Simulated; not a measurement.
A run. Input:

Input:
```yaml
crystal:
  lattice:
    - [2.2606045519, 1.3051606466, 4.0576207833]
    - [-2.2606045519, 1.3051606466, 4.0576207833]
    - [0.0, -2.6103212932, 4.0576207833]
  atoms:
    - { symbol: Bi, position: [0.2326249433, 0.2326249433, 0.2326249433] }
    - { symbol: Bi, position: [0.7673750567, 0.7673750567, 0.7673750567] }
kpoints:
  mp_grid: { grid: [11, 11, 11] }
hamiltonian:
  xc: r2scan
  dispersion: d4
  pseudopotentials: { kind: paw }
scf:
  occupations: { method: gaussian, width: 0.1 }
relax:
  f_tol: 0.01
  max_steps: 60
  cell: { stress_tol: 0.004 }
output: { eigenvalues: true }
```

Output (shortened):

```
Pseudopotential: Bi, paw, valence charge 15
Functional definition: r2SCAN
Crystal: 2 atoms, lattice volume = 71.831 Å³
Basis set: ecut = 500 eV, 1833 PW (Γ), exchange–correlation on 144×144×144 points (64 copies of the dense FFT grid, shifted against one another)
Bands: 19, of which v1, the nominal top of the filled ones, is band 15 counted from 1 (14 counted from 0)
Symmetry: 12 space group operations
Space group: R-3m (ITA 166), of the structure as read, at distance tolerance 4.2e-5 Å
k-points: 146 of 1331
SCF iter   1: F=—  HF=-24822.413076 eV  |F-HF|=—  |Δ(HF+E_count)|=         —  Δρ=3.45e-3  dr2=5.97e-3  dr2_τ=1.81e-3  ethr=1.77e-3  ⟨swp⟩=6.2  Hψ=13177  notcnv=0
preconditioner: auto → Kerker (q_TF=auto, 2.359 Å⁻¹)
SCF iter   2: F=—  HF=-24822.420974 eV  |F-HF|=—  |Δ(HF+E_count)|=   7.90e-3  Δρ=2.12e-3  dr2=2.23e-3  dr2_τ=8.32e-5  ethr=1.99e-5  ⟨swp⟩=2.9  Hψ=6678  notcnv=0
SCF iter   3: F=—  HF=-24822.422290 eV  |F-HF|=—  |Δ(HF+E_count)|=   1.32e-3  Δρ=4.37e-4  dr2=1.58e-4  dr2_τ=3.85e-6  ethr=7.45e-6  ⟨swp⟩=2.0  Hψ=4494  notcnv=0
SCF iter   4: F=—  HF=-24822.422372 eV  |F-HF|=—  |Δ(HF+E_count)|=   8.20e-5  Δρ=1.38e-4  dr2=2.40e-5  dr2_τ=3.38e-7  ethr=5.26e-7  ⟨swp⟩=2.0  Hψ=3505  notcnv=0
SCF iter   5: F=—  HF=-24822.422368 eV  |F-HF|=—  |Δ(HF+E_count)|=   3.83e-6  Δρ=3.36e-5  dr2=2.07e-6  dr2_τ=1.99e-8  ethr=8.00e-8  ⟨swp⟩=2.0  Hψ=3505  notcnv=0
SCF iter   6: F=—  HF=-24822.422367 eV  |F-HF|=—  |Δ(HF+E_count)|=   3.86e-7  Δρ=1.17e-5  dr2=1.11e-7  dr2_τ=5.12e-9  ethr=6.89e-9  ⟨swp⟩=2.0  Hψ=3505  notcnv=0
SCF iter   7: F=-24822.422367 eV  HF=-24822.422367 eV  |F-HF|=1.48e-9  |Δ(HF+E_count)|=   5.76e-8  Δρ=3.43e-6  dr2=1.43e-8  dr2_τ=1.08e-10  ethr=3.33e-10  ⟨swp⟩=6.6  Hψ=13825  notcnv=0
SCF 1 converged in 7 iterations: F = -24822.422367 eV  dr2 = 1.43e-8
relax step   1: F+E_penalty+E_count = -24822.42236747 eV  Δ(F+E_penalty+E_count) = +0.000e0 eV  max|allowed force component| = 1.748e-2 eV/Å  Δτ_max = 0.0000 Å  P = +0.023 GPa  Ω = 71.831 Å³  (7 SCF iters, dr2 threshold 1.00e-7 eV, accepted)
Crystal: 2 atoms, lattice volume = 71.849 Å³
iter 1 solved again at ethr=1.62e-8 eV; its pass at ethr=3.10e-3 eV (dr2=4.85e-6 eV) is discarded
SCF iter   1: F=—  HF=-24822.421924 eV  |F-HF|=—  |Δ(HF+E_count)|=         —  Δρ=9.71e-5  dr2=4.36e-6  dr2_τ=5.09e-4  ethr=1.62e-8  ⟨swp⟩=4.2  Hψ=17283  notcnv=0
preconditioner: auto → Kerker (q_TF=auto, 2.359 Å⁻¹)
SCF iter   2: F=—  HF=-24822.422377 eV  |F-HF|=—  |Δ(HF+E_count)|=   4.53e-4  Δρ=8.96e-5  dr2=6.22e-6  dr2_τ=7.20e-8  ethr=1.45e-8  ⟨swp⟩=3.0  Hψ=5697  notcnv=0
SCF iter   3: F=—  HF=-24822.422377 eV  |F-HF|=—  |Δ(HF+E_count)|=   5.18e-8  Δρ=5.18e-5  dr2=2.19e-6  dr2_τ=3.42e-8  ethr=1.45e-8  ⟨swp⟩=2.2  Hψ=4525  notcnv=0
SCF iter   4: F=—  HF=-24822.422377 eV  |F-HF|=—  |Δ(HF+E_count)|=   1.44e-7  Δρ=1.04e-5  dr2=8.07e-8  dr2_τ=1.19e-9  ethr=7.30e-9  ⟨swp⟩=2.0  Hψ=4555  notcnv=0
SCF iter   5: F=—  HF=-24822.422377 eV  |F-HF|=—  |Δ(HF+E_count)|=   1.95e-8  Δρ=6.29e-6  dr2=2.70e-8  dr2_τ=2.27e-10  ethr=2.69e-10  ⟨swp⟩=2.6  Hψ=4605  notcnv=0
SCF iter   6: F=-24822.422377 eV  HF=-24822.422377 eV  |F-HF|=1.33e-9  |Δ(HF+E_count)|=   4.29e-9  Δρ=2.71e-6  dr2=5.22e-9  dr2_τ=3.46e-11  ethr=6.37e-11  ⟨swp⟩=5.0  Hψ=9382  notcnv=0
SCF 2 converged in 6 iterations: F = -24822.422377 eV  dr2 = 5.22e-9
relax step   2: F+E_penalty+E_count = -24822.42237735 eV  Δ(F+E_penalty+E_count) = -9.879e-6 eV  max|allowed force component| = 1.255e-2 eV/Å  Δτ_max = 0.0029 Å  P = -0.056 GPa  Ω = 71.849 Å³  energy of the carried Pulay correction = -2.862e-6 eV  (6 SCF …
Crystal: 2 atoms, lattice volume = 71.816 Å³
iter 1 solved again at ethr=3.45e-9 eV; its pass at ethr=3.10e-3 eV (dr2=1.03e-6 eV) is discarded
SCF iter   1: F=—  HF=-24822.422350 eV  |F-HF|=—  |Δ(HF+E_count)|=         —  Δρ=4.03e-5  dr2=9.09e-7  dr2_τ=5.85e-5  ethr=3.45e-9  ⟨swp⟩=3.0  Hψ=18331  notcnv=0
preconditioner: auto → Kerker (q_TF=auto, 2.359 Å⁻¹)
SCF iter   2: F=—  HF=-24822.422409 eV  |F-HF|=—  |Δ(HF+E_count)|=   5.84e-5  Δρ=3.32e-5  dr2=1.03e-6  dr2_τ=1.31e-8  ethr=3.03e-9  ⟨swp⟩=3.0  Hψ=5665  notcnv=0
SCF iter   3: F=—  HF=-24822.422409 eV  |F-HF|=—  |Δ(HF+E_count)|=   1.15e-8  Δρ=2.07e-5  dr2=4.32e-7  dr2_τ=5.87e-9  ethr=3.03e-9  ⟨swp⟩=1.0  Hψ=2781  notcnv=0
SCF iter   4: F=-24822.422409 eV  HF=-24822.422409 eV  |F-HF|=5.51e-9  |Δ(HF+E_count)|=   8.94e-9  Δρ=4.42e-6  dr2=1.19e-8  dr2_τ=3.01e-10  ethr=7.10e-11  ⟨swp⟩=4.5  Hψ=14967  notcnv=0
SCF 3 converged in 4 iterations: F = -24822.422409 eV  dr2 = 1.19e-8
relax step   3: F+E_penalty+E_count = -24822.42240858 eV  Δ(F+E_penalty+E_count) = -3.123e-5 eV  max|allowed force component| = 2.710e-4 eV/Å  Δτ_max = 0.0009 Å  P = -0.016 GPa  Ω = 71.816 Å³  energy of the carried Pulay correction = +2.401e-6 eV  (4 SCF …
Crystal: 2 atoms, lattice volume = 71.740 Å³
iter 1 solved again at ethr=1.28e-8 eV; its pass at ethr=3.10e-3 eV (dr2=3.84e-6 eV) is discarded
SCF iter   1: F=—  HF=-24822.422291 eV  |F-HF|=—  |Δ(HF+E_count)|=         —  Δρ=5.15e-5  dr2=2.11e-6  dr2_τ=1.04e-4  ethr=1.28e-8  ⟨swp⟩=3.0  Hψ=18311  notcnv=0
preconditioner: auto → Kerker (q_TF=auto, 2.359 Å⁻¹)
SCF iter   2: F=—  HF=-24822.422432 eV  |F-HF|=—  |Δ(HF+E_count)|=   1.41e-4  Δρ=4.08e-5  dr2=8.64e-7  dr2_τ=2.33e-8  ethr=7.02e-9  ⟨swp⟩=2.9  Hψ=5134  notcnv=0
SCF iter   3: F=—  HF=-24822.422433 eV  |F-HF|=—  |Δ(HF+E_count)|=   4.09e-7  Δρ=1.87e-5  dr2=2.62e-7  dr2_τ=5.48e-9  ethr=2.88e-9  ⟨swp⟩=3.0  Hψ=5006  notcnv=0
SCF iter   4: F=—  HF=-24822.422433 eV  |F-HF|=—  |Δ(HF+E_count)|=   1.81e-7  Δρ=5.15e-6  dr2=4.07e-8  dr2_τ=4.47e-10  ethr=8.74e-10  ⟨swp⟩=3.0  Hψ=4971  notcnv=0
SCF iter   5: F=—  HF=-24822.422433 eV  |F-HF|=—  |Δ(HF+E_count)|=   1.78e-8  Δρ=3.58e-6  dr2=1.15e-8  dr2_τ=9.96e-11  ethr=1.36e-10  ⟨swp⟩=2.0  Hψ=3505  notcnv=0
SCF iter   6: F=-24822.422433 eV  HF=-24822.422433 eV  |F-HF|=3.67e-10  |Δ(HF+E_count)|=   1.82e-9  Δρ=1.92e-6  dr2=3.08e-9  dr2_τ=3.27e-11  ethr=1.06e-11  ⟨swp⟩=3.4  Hψ=11238  notcnv=0
SCF 4 converged in 6 iterations: F = -24822.422433 eV  dr2 = 3.08e-9
relax step   4: F+E_penalty+E_count = -24822.42243284 eV  Δ(F+E_penalty+E_count) = -2.427e-5 eV  max|allowed force component| = 3.817e-4 eV/Å  Δτ_max = 0.0010 Å  P = +0.000 GPa  Ω = 71.740 Å³  energy of the carried Pulay correction = +1.474e-5 eV  (6 SCF …
Crystal: 2 atoms, lattice volume = 71.740 Å³
iter 1 solved again at ethr=6.46e-8 eV; its pass at ethr=3.10e-3 eV (dr2=1.94e-5 eV) is discarded
SCF iter   1: F=—  HF=-24822.422400 eV  |F-HF|=—  |Δ(HF+E_count)|=         —  Δρ=4.62e-5  dr2=3.07e-8  dr2_τ=4.47e-9  ethr=6.46e-8  ⟨swp⟩=4.0  Hψ=22151  notcnv=0
preconditioner: auto → Kerker (q_TF=auto, 2.359 Å⁻¹)
SCF iter   2: F=—  HF=-24822.422412 eV  |F-HF|=—  |Δ(HF+E_count)|=   1.21e-5  Δρ=2.34e-5  dr2=8.29e-9  dr2_τ=9.19e-8  ethr=1.02e-10  ⟨swp⟩=2.9  Hψ=5578  notcnv=0
SCF iter   3: F=—  HF=-24822.422417 eV  |F-HF|=—  |Δ(HF+E_count)|=   4.79e-6  Δρ=5.00e-7  dr2=1.72e-10  dr2_τ=4.47e-11  ethr=2.76e-11  ⟨swp⟩=2.3  Hψ=4730  notcnv=0
SCF iter   4: F=—  HF=-24822.422417 eV  |F-HF|=—  |Δ(HF+E_count)|=  5.02e-10  Δρ=2.19e-7  dr2=4.39e-11  dr2_τ=2.11e-12  ethr=5.72e-13 (applied; sched 1.00e-12)  ⟨swp⟩=2.0  Hψ=3585  notcnv=0
SCF iter   5: F=—  HF=-24822.422417 eV  |F-HF|=—  |Δ(HF+E_count)|=  1.82e-11  Δρ=5.64e-8  dr2=4.23e-12  dr2_τ=2.86e-13  ethr=1.46e-13 (applied; sched 1.00e-12)  ⟨swp⟩=2.0  Hψ=3505  notcnv=0
SCF iter   6: F=—  HF=-24822.422417 eV  |F-HF|=—  |Δ(HF+E_count)|=  1.82e-11  Δρ=2.19e-8  dr2=6.88e-13  dr2_τ=5.65e-15  ethr=1.41e-14 (applied; sched 1.00e-12)  ⟨swp⟩=2.0  Hψ=3505  notcnv=0
SCF iter   7: F=-24822.422417 eV  HF=-24822.422417 eV  |F-HF|=1.46e-11  |Δ(HF+E_count)|=  7.28e-12  Δρ=6.85e-9  dr2=4.38e-14  dr2_τ=7.65e-16  ethr=1.00e-12  ⟨swp⟩=5.3  Hψ=11404  notcnv=0
SCF 5 converged in 7 iterations: F = -24822.422417 eV  dr2 = 4.38e-14
relax step   5: F+E_penalty+E_count = -24822.42241673 eV  Δ(F+E_penalty+E_count) = +1.612e-5 eV  max|allowed force component| = 3.469e-4 eV/Å  Δτ_max = 0.0000 Å  P = +0.000 GPa  Ω = 71.740 Å³  stress off target by 3.07e-4 GPa  SCF on the basis re-selected at …
basis re-selected at this cell: Δ(F+E_penalty+E_count) = +1.612e-5 eV, ΔP =  0.000 GPa vs the last step
the relaxation is at rest under the 12 symmetry operations that the run kept from its start: a minimum is not shown …
SCF converged after 7 iterations
Stability not checked: this state was not tested for a lower state beside it, because too few of the mixer's solves of this state at the end of the SCF gave a …
Free energy (F): -24822.422417 eV
Harris-Foulkes:  -24822.422417 eV  (|F-HF|=1.46e-11)
Internal energy: -24822.421717 eV  (E = F + TS)
E sigma→0 (E₀):  -24822.422067 eV
Entropy (-TS):   -0.000700 eV (-0.350 meV/atom)
Fermi energy:    9.420783 eV
--- Per-component energies (eV) ---
  E_band       = -245.984784
  E_kinetic    = 602.594173
  E_local      = -3152.379153  (includes V_loc(G=0)·N_el)
  E_nonlocal   = 1121.587269
  E_hartree    = 1032.267888
  E_xc         = -280.784514
  E_vxc        = -311.822949  (∫ρ·V_xc dr)
  E_paw        = -21377.894142  (= ΣΔE_a)
  E_vpaw       = -592.205280  (= ΣTr[D̂ρ^β])
  E_aug_tail   = -0.000554  (compensation charges beyond the density's cutoff)
  E_vtau       = 21.705931  (kinetic-family band-sum trace: ∫τ·v_τ [+ j·A + Jᵃ·Aᵃ] dr)
  E_ewald      = -2769.254015
  E_disp       = -0.309764  (pairwise vdW)
  E_core_change = 1.751094  (= ΣΔE_core)
  E_smearing   = -0.000700  (= −TS)
  E_closure    =  0.000000  (closes the sum)
  Σ components = -24822.422417   (vs F -24822.422417, Δ=0.00e0)
  [band-id]    e_kinetic+e_local+e_nonlocal+2·e_hartree+e_vxc+e_vpaw+e_augmentation_tail+e_vtau = -245.984786   (vs E_band -245.984784, Δ=-2.70e-6)
--- Forces (eV/Å), atoms counted from 1 ---
  atom   1  Bi     0.00000000     0.00000000    -0.00034686
  atom   2  Bi     0.00000000     0.00000000     0.00034686
  max |Σ_I F_I| component: 3.70e-17 eV/Å
--- Stress (GPa, compression-positive) ---
        0.000307       0.000000       0.000000
        0.000000       0.000307       0.000000
        0.000000       0.000000      -0.000210
  P = ⅓ Tr σ = 0.0001 GPa (0.001 kbar)
--- Band table (eV; the first three rows and the last of 146) ---
  k-point 0: bands = ["-14.3531", "-14.3531", "-14.1940", "-14.1940", "-14.1732", "-13.9949", "-13.9860", "-13.9860", "-13.8582", "-13.8582", "-4.2114", "1.6964", "7.6340", "8.1049", "8.1049", "11.8504", "12.3689", "12.3689", "15.4496"]
  k-point 1: bands = ["-14.3474", "-14.3451", "-14.1914", "-14.1890", "-14.1691", "-13.9988", "-13.9901", "-13.9884", "-13.8672", "-13.8643", "-4.1299", "1.5078", "7.6853", "8.0772", "8.0876", "11.7749", "12.0129", "12.1979", "15.0867"]
  k-point 2: bands = ["-14.3310", "-14.3218", "-14.1849", "-14.1747", "-14.1567", "-14.0121", "-14.0019", "-13.9939", "-13.8924", "-13.8814", "-3.8875", "0.9931", "7.7438", "8.0472", "8.1076", "11.1516", "11.6046", "11.7700", "14.8219"]
  k-point 145: bands = ["-14.2715", "-14.2707", "-14.1634", "-14.1605", "-14.1378", "-14.0264", "-14.0121", "-14.0105", "-13.9517", "-13.9490", "-3.0066", "-0.7740", "7.3422", "8.4013", "9.0843", "10.0320", "10.6053", "11.6911", "16.3903"]
--- Relaxed structure (4 steps of the walk, 4 accepted, 1 SCFs on fresh bases) ---
  F+E_penalty+E_count = -24822.42241673 eV   max|allowed force component| = 3.469e-4 eV/Å   (the final SCF, on the basis selected at the relaxed cell)
  cell:  # Å, volume = 71.7400 Å³
    - [2.261500132066454, 1.3056777100209414, 4.049276451724671]
    - [-2.261500132066454, 1.3056777100209414, 4.049276451724671]
    - [0.0, -2.6113554200418827, 4.049276451724671]
  atoms:
    - { symbol: Bi, position: [0.23286944714603014, 0.23286944714603014, 0.23286944714603014] }
    - { symbol: Bi, position: [0.7671305528539699, 0.7671305528539699, 0.7671305528539699] }
```

Cost: around 2.1 core-minutes (rough) on shared cores.

Symmetry was held in the r²SCAN+D4 relaxation. The pairwise dispersion correction was not fitted to metals. Spin–orbit coupling is left out wherever it is not named.

Potentials: the later of the program's two PAW sets.

The program is a plane-wave DFT code.
